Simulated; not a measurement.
Input:

Input:
```yaml
crystal:
  lattice:
    - [4.241912234, 0.0, 0.0]
    - [0.0, 4.241912234, 0.0]
    - [0.0, 0.0, 3.4000186634]
  atoms:
    - { symbol: Ca, position: [0.5, 0.0, 0.2504132769] }
    - { symbol: Ca, position: [0.0, 0.5, 0.7495867231] }
    - { symbol: O, position: [0.0, 0.0, 0.0] }
    - { symbol: O, position: [0.5, 0.5, 0.0] }
kpoints:
  mp_grid: { grid: [7, 7, 8] }
  band_path:
    path:
      - [[0.0, 0.0, 0.0], [0.0, 0.5, 0.0], [0.5, 0.5, 0.0], [0.0, 0.0, 0.0], [0.0, 0.0, 0.5], [0.0, 0.5, 0.5], [0.5, 0.5, 0.5], [0.0, 0.0, 0.5]]  # Γ-X-M-Γ-Z-R-A-Z
      - [[0.0, 0.5, 0.0], [0.0, 0.5, 0.5]]  # X-R
      - [[0.5, 0.5, 0.0], [0.5, 0.5, 0.5]]  # M-A
      - [VBM, CBM]
    npoints: 12
basis: { xc_grid: 2 }
hamiltonian:
  xc: pbe
  pseudopotentials: { paw: { folder: ./paw }, kind: paw }
scf:
  n_extra_bands: 8
  convergence: { dr2_threshold: 0.0000000001 }
  occupations: { method: fixed }
checkpoint: { write: static.run }
output:
  forces: true
  stress: true
  eigenvalues: true
  cutoff_correction: 700 eV
  dos:
    e_range: [-15.0, 12.0]
    de: 0.05
    nscf_kmesh: { grid: [10, 10, 12] }
    projected: { site_lists: { cell: [Ca, O] } }
```

Output (shortened):

```
Pseudopotential: Ca, paw, valence charge 10
Pseudopotential: O, paw, valence charge 6
Functional definition: PBE
Crystal: 4 atoms, lattice volume = 61.179 Å³
Basis set: ecut = 420 eV, 1187 PW (Γ), exchange–correlation on 60×60×48 points (8 copies of the dense FFT grid, shifted against one another)
Bands: 24, of which v1, the nominal top of the filled ones, is band 16 counted from 1 (15 counted from 0)
Symmetry: 16 space group operations
Space group: P4/nmm (ITA 129), of the structure as read, at distance tolerance 3.9e-5 Å
k-points: 50 of 392
SCF iter   1: F=—  HF=-4775.366337 eV  |F-HF|=—  |Δ(HF+E_count)|=         —  Δρ=9.69e-2  dr2=5.50e0  ethr=3.10e-3  ⟨swp⟩=4.1  Hψ=5413  notcnv=0  defer=203
preconditioner: auto → Resta (q_TF=auto, 2.449 Å⁻¹)
SCF iter   2: F=—  HF=-4774.257680 eV  |F-HF|=—  |Δ(HF+E_count)|=    1.11e0  Δρ=4.91e-2  dr2=1.66e0  ethr=3.10e-3  ⟨swp⟩=3.1  Hψ=2721  notcnv=0  defer=268
SCF iter   3: F=—  HF=-4774.002595 eV  |F-HF|=—  |Δ(HF+E_count)|=   2.55e-1  Δρ=1.93e-2  dr2=2.86e-1  ethr=3.10e-3  ⟨swp⟩=2.0  Hψ=1601  notcnv=0  defer=249
SCF iter   4: F=—  HF=-4773.997660 eV  |F-HF|=—  |Δ(HF+E_count)|=   4.94e-3  Δρ=5.27e-3  dr2=2.02e-2  ethr=8.94e-4  ⟨swp⟩=3.0  Hψ=2181  notcnv=0  defer=257
SCF iter   5: F=—  HF=-4774.006682 eV  |F-HF|=—  |Δ(HF+E_count)|=   9.02e-3  Δρ=8.55e-4  dr2=4.43e-4  ethr=6.31e-5  ⟨swp⟩=3.0  Hψ=2164  notcnv=0  defer=296
SCF iter   6: F=—  HF=-4774.007297 eV  |F-HF|=—  |Δ(HF+E_count)|=   6.15e-4  Δρ=1.39e-4  dr2=6.84e-6  ethr=1.39e-6  ⟨swp⟩=2.2  Hψ=1846  notcnv=0  defer=299
SCF iter   7: F=—  HF=-4774.007193 eV  |F-HF|=—  |Δ(HF+E_count)|=   1.04e-4  Δρ=2.22e-5  dr2=2.81e-7  ethr=2.14e-8  ⟨swp⟩=2.0  Hψ=1714  notcnv=0  defer=230
SCF iter   8: F=—  HF=-4774.007191 eV  |F-HF|=—  |Δ(HF+E_count)|=   1.37e-6  Δρ=7.17e-6  dr2=1.86e-8  ethr=8.77e-10  ⟨swp⟩=2.0  Hψ=1834  notcnv=0  defer=149
SCF iter  10: F=-4774.007191 eV  HF=-4774.007191 eV  |F-HF|=7.28e-12  |Δ(HF+E_count)|=  9.35e-10  Δρ=1.06e-7  dr2=4.41e-12  ethr=1.00e-12  ⟨swp⟩=10.7  Hψ=7660  notcnv=0
SCF 1 converged in 10 iterations: F = -4774.007191 eV  dr2 = 4.41e-12
NSCF: frozen V_eff on 40 k-points
NSCF: frozen V_eff on 40 k-points
NSCF: frozen V_eff on 40 k-points
NSCF: frozen V_eff on 40 k-points
NSCF: frozen V_eff on 5 k-points
NSCF: frozen V_eff on 5 k-points
NSCF: frozen V_eff on 16 k-points
NSCF: frozen V_eff on 9 k-points
NSCF: frozen V_eff on 16 k-points
NSCF: frozen V_eff on 16 k-points
NSCF: frozen V_eff on 11 k-points
NSCF: frozen V_eff on 124 k-points
NSCF: frozen V_eff on 147 k-points
SCF converged after 10 iterations
Free energy (F): -4774.007191 eV
Harris-Foulkes:  -4774.007191 eV  (|F-HF|=7.28e-12)
Internal energy: -4774.007191 eV  (E = F + TS)
E sigma→0 (E₀):  -4774.007191 eV
Estimated correction to a cutoff of 700 eV: -0.006266 eV
Fermi energy:    7.082226 eV
--- Per-component energies (eV) ---
  E_band       = -234.416654
  E_kinetic    = 849.993447
  E_local      = -1969.942002  (includes V_loc(G=0)·N_el)
  E_nonlocal   = 284.791511
  E_hartree    = 667.942149
  E_xc         = -402.896064
  E_vxc        = -505.427650  (∫ρ·V_xc dr)
  E_paw        = -2055.171388  (= ΣΔE_a)
  E_vpaw       = -229.717740  (= ΣTr[D̂ρ^β])
  E_aug_tail   = 0.001500  (compensation charges beyond the density's cutoff)
  E_ewald      = -2148.726344
  E_smearing   =  0.000000  (= −TS)
  E_closure    =  0.000000  (closes the sum)
  Σ components = -4774.007191   (vs F -4774.007191, Δ=0.00e0)
  [band-id]    e_kinetic+e_local+e_nonlocal+2·e_hartree+e_vxc+e_vpaw+e_augmentation_tail = -234.416635   (vs E_band -234.416654, Δ=1.85e-5)
--- Forces (eV/Å), atoms counted from 1 ---
  atom   1  Ca     0.00000000     0.00000000    -0.00069767
  atom   2  Ca     0.00000000     0.00000000     0.00069767
  atom   3  O      0.00000000     0.00000000     0.00000000
  atom   4  O      0.00000000     0.00000000     0.00000000
  max |Σ_I F_I| component: 2.78e-17 eV/Å
--- Stress (GPa, compression-positive) ---
        0.000669       0.000000       0.000000
        0.000000       0.000669       0.000000
        0.000000       0.000000      -0.003809
  P = ⅓ Tr σ = -0.0008 GPa (-0.008 kbar)
--- Band table (eV; the first three rows and the last of 50) ---
  k-point 0: bands = ["-31.2051", "-31.0927", "-12.4472", "-12.3724", "-12.3724", "-12.1328", "-12.0020", "-12.0020", "-8.4332", "-8.2345", "5.5394", "5.5394", "5.6868", "6.6107", "6.9706", "6.9706", "9.6729", "11.8949", "12.0436", "13.7401", "13.7401", …
  k-point 1: bands = ["-31.1966", "-31.0926", "-12.4935", "-12.3531", "-12.3531", "-12.1927", "-12.0102", "-12.0102", "-8.3816", "-8.2146", "5.4317", "5.5005", "5.5005", "6.3802", "6.9402", "6.9402", "10.1598", "12.0251", "12.3049", "13.5940", "13.5940", …
  k-point 2: bands = ["-31.1743", "-31.0941", "-12.6043", "-12.3312", "-12.3004", "-12.3004", "-12.0360", "-12.0360", "-8.2610", "-8.1659", "4.9118", "5.4070", "5.4070", "5.8823", "6.8648", "6.8648", "11.4108", "12.4047", "13.0598", "13.2898", "13.2898", …
  k-point 49: bands = ["-31.1127", "-31.1121", "-12.6938", "-12.6071", "-12.5472", "-12.4559", "-12.1612", "-12.1517", "-7.5328", "-7.5269", "5.0003", "5.1328", "5.4488", "5.4984", "6.4631", "6.6124", "12.2021", "12.3629", "12.5512", "12.6463", "13.8387", …
```

Cost: about 22 core-seconds (a rough figure) on shared cores.

The start of the workflow was typed in or built on a structure type; neither database checked (COD, Materials Project) lists it. It is not the phase usual at ambient conditions (space group No. 225). The cell was relaxed with PBE under the symmetry of its start; whether a distortion lowers the energy is not shown.

Potentials: the earlier of the program's two PAW sets.

The program is a plane-wave DFT code.
